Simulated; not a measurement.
How far is this CsZnH₃ from the hull?

Computed with an electronic-structure code, DFT PBE, scalar-relativistic, plane waves, PAW. Settings: cutoff 420 eV, Γ-centred meshes spaced at most about 0.3 Å⁻¹, and about 0.25 Å⁻¹ or finer for metals (2π included), Gaussian smearing. No spin polarisation.

Energies over the elements count from the elements' standard structures at the same level (H₂ as a molecule), with no fitted energy shifts.

All energies are static (0 K, no zero-point motion). With hydrogen, zero-point motion can shift formation energies by some tens of meV/atom.

The competitors are the elements and 2 reference phases of this chemical system (from databases or known types: Cs2ZnH4, CsH), relaxed at the same level; other known phases may be missing.

The candidate was reached from: perovskite family, tilts a0a0a0.

```
CELL_PARAMETERS angstrom
4.12093 0.00000 0.00000
0.00000 4.12093 0.00000
0.00000 0.00000 4.12093
ATOMIC_POSITIONS crystal
Cs 0.50000 0.50000 0.50000
Zn 0.00000 0.00000 0.00000
H 0.50000 0.00000 0.00000
H 0.00000 0.50000 0.00000
H 0.00000 0.00000 0.50000
```

Q: Where does it stand against these competitors?

A: Not stable. Its formation energy is 0.069 eV/atom. The lowest competing mixture at this composition is this:

| phase | space group | source | share of atoms | ΔE_f (eV/atom) |
| --- | --- | --- | --- | --- |
| Zn | - | element | 0.1000 | -0.0039 |
| H₂ gas | - | element | 0.2000 | 0.000 |
| Cs2ZnH4 | Pnma (No. 62) | Materials Project | 0.7000 | -0.248 |

The lowest database cell of Zn (-0.0039) lies slightly below the reference, hence the non-zero entry.

The mixture lies at -0.174 eV/atom, and the candidate lies 0.24 eV/atom above it. The candidate matches no cell in the subsets of the Crystallography Open Database and the Materials Project at hand. Such a cell could exist only far from equilibrium. It has the cubic perovskite type.
